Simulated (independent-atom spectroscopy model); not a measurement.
Model calculation of the angle-resolved photoelectron peak ratio of a uniform film on a substrate, with effective attenuation lengths from TPP-2M inelastic mean free paths (nominal band gaps) corrected for elastic scattering by the single-scattering albedo, Dirac-Hartree-Slater cross sections, magic-angle geometry in the dipole approximation. Angles are from the surface normal. Film LiNbO₃ (4.4 g/cm³) on GaN (6.15 g/cm³), photon energy 9251.7 eV, peaks Nb 2p3/2 (film) and Ga 2s (substrate).

Attenuation lengths: 9.38 nm for the film peak in the film, 10.7 nm for the substrate peak in the film and 9.61 nm in the substrate.

Problem. The model is R = R∞·[1 − exp(−d/(L_f cos θ))]/exp(−d/(L_s cos θ)), with L_f and L_s the lengths of the film and substrate peaks in the film, and R∞ = 0.8892 the ratio of the two bulk signals. How thick is the film?

| emission angle (°) | film/substrate ratio |
| --- | --- |
| 0 | 1.47 |
| 10 | 1.50 |
| 20 | 1.61 |
| 30 | 1.83 |
| 40 | 2.24 |
| 45 | 2.57 |
| 50 | 3.04 |
| 55 | 3.78 |

Solution. d = 9.9 nm. At normal emission 1 − exp(−d/L_f) = 0.652 and exp(−d/L_s) = 0.395, which gives R ≈ 1.47.
